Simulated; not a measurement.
A starting guess for Bi2CaSe3:

```xyz
6
Lattice="4.1600 0.0000 0.0000 -2.0800 3.6027 0.0000 0.0000 0.0000 10.0295" Properties=species:S:1:pos:R:3 pbc="T T T"
Se     0.0000     2.4018     6.6578
Bi     2.0800     1.2009     8.1407
Se     0.0000     0.0000     0.0000
Bi     0.0000     2.4018     1.8888
Se     2.0800     1.2009     3.3717
Ca     0.0000     0.0000     5.0148
```

Problem. What pressure and largest force component does DFT-r²SCAN+D4 with PAW potentials find here?

Solution. 9.1 GPa and 1.37 eV/Å.

Problem. Cell and atoms are relaxed under the start's symmetry. What changes?

Solution. The volume grows by 10.0 % and the energy changes by -195 meV/atom; space group P-3m1. Structure at the end of this first relaxation, on a 9×9×4 k-mesh:
```xyz
6
Lattice="4.5396 0.0000 0.0000 -2.2698 3.9314 0.0000 0.0000 0.0000 9.2674" Properties=species:S:1:pos:R:3 pbc="T T T"
Se     0.0000     2.6209     6.1817
Bi     2.2698     1.3105     7.8114
Se     0.0000     0.0000     0.0000
Bi     0.0000     2.6209     1.4560
Se     2.2698     1.3105     3.0856
Ca     0.0000     0.0000     4.6337
```

A made-up cell: Bi2Se3, stacked with one layer a period, was intercalated with one Ca a cell; neither database checked (COD, Materials Project) lists it. Whether it is the stable phase at ambient conditions was not checked. The cell was relaxed with r²SCAN+D4 under the symmetry of its start; whether a distortion lowers the energy is not shown. Spin–orbit coupling is left out wherever it is not named.

Potentials: the later of the program's two PAW sets.
